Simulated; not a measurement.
Task: Each is relaxed and computed with PBE in a plane-wave PAW code. Which is the only metal?
(A) GeS, Pnma (Ge on 4c, S on 4c)
(B) GeSe, Pnma (Ge on 4c, Se on 4c)
(C) Si3Ge, P-4m2 (Si on 2g, Si on 1a, Ge on 1c)
(D) GePt, Pnma (Ge on 4c, Pt on 4c)

Result: D, GePt, Pnma (Ge on 4c, Pt on 4c). GePt: metal; GeS: gap 1.24 eV (direct); GeSe: gap 0.86 eV (indirect); Si3Ge: gap 0.39 eV (indirect). Typed or built starts, not in the databases checked: Si3Ge, P-4m2 (Si on 2g, Si on 1a, Ge on 1c). Weakly bound layers, chains or molecules computed without a dispersion correction, so cells and soft constants are ill determined: GeS, Pnma (Ge on 4c, S on 4c); GeSe, Pnma (Ge on 4c, Se on 4c). All cells were relaxed under the symmetry of their starts (and spin orders); stability against distortions was not tested throughout. Rows with no word on spin ran without spin polarisation. Spin–orbit coupling is left out wherever it is not named.

Potentials: the earlier of the program's two PAW sets.
